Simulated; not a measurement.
Here is the system:

MgO:
```
MgO
1.0
    0.00000     2.12698     2.12698
    2.12698     0.00000     2.12698
    2.12698     2.12698     0.00000
Mg O
1 1
Direct
  0.50000   0.50000   0.50000
  0.00000   0.00000   0.00000
```

This is the PBE-relaxed structure.

**Question.** All from PBE (plane waves, PAW), unless another level is named. Predict the band gap.

**Answer.** 4.46 eV (direct).

**Question.** What about the formation energy from the elements (no fitted shifts)?

**Answer.** -2.67 eV/atom.

**Question.** Next, the hole effective mass, band 3 of 3 at the edge?

**Answer.** 0.38 along [100], 0.34 along [110], 0.33 along [111] (mₑ).

**Question.** Predict the hole effective mass, band 1 of 3 at the edge.

**Answer.** 2.2 along [100], 6.0 along [110], 3.8 along [111] (mₑ).

**Question.** What about the valence-band maximum?

**Answer.** at Γ.

**Question.** And the weight of the valence-edge state by species (Voronoi cells)?

**Answer.** O 94 %, Mg 6 %.

Space group Fm-3m (rock salt). The cell was relaxed with PBE under the symmetry of its start. The references are the lowest solids computed at this level, not always the standard phases (solids in place of the gases).

Potentials: the later of the program's two PAW sets.
